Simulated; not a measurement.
Zr₂C in space group P4/nmm (No. 129; Zr on 2a, Zr on 2c, C on 2c) at seven volumes, the unnamed program at the PBEsol level (PAW), shape and atoms relaxed at each. One row is withheld.

```csv
V (Å³/atom),P (GPa)
13.585,19.45
14.033,11.92
14.481,5.48
14.929,0.00
15.377,?
15.824,-8.73
16.272,-12.17
```

**Question.** Fit the shown pressures and predict the withheld one.

**Answer.** P = (3/2)B₀(x^(7/2) − x^(5/2))[1 + (3/4)(B′ − 4)(x − 1)] with x = (V₀/V)^(2/3). Least squares on the six rows gives V₀ = 14.928 Å³/atom, B₀ = 169 GPa, B′ = 4.20. At V = 15.377, x = 0.9804 and P = -4.71 GPa. The run itself gave -4.70 GPa.

The cell is a constructed one: a structure type filled with these elements; neither database checked (COD, Materials Project) lists it. Its standing as an ambient phase is unchecked. Symmetry was held in the PBEsol relaxation; of distortions, only those at the zone centre were tested. No spin polarisation was allowed.

Potentials: the earlier of the program's two PAW sets. The files were generated under PBE; for other functionals the program regenerates the frozen cores, and for LDA and PBEsol the local potential too.
